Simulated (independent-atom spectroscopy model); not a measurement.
Cs₃Bi: ion backscattering

Material: Cs₃Bi, density 4.871 g/cm³ (from a DFT-relaxed cell). Simulated ion backscattering from a thin film (Rutherford cross sections with L'Ecuyer screening, mean atomic weights, no energy loss or resonances); ideal resolution, and atoms about as light as the ion give no peak.

Conditions: 0.1 MeV ¹H ions, scattering angle 170°.

```csv
energy (keV),assignment,relative intensity,kinematic factor,cross section (b/sr)
97.0,Cs,100.0,0.9704,357
98.1,Bi,69.6,0.9810,745
```
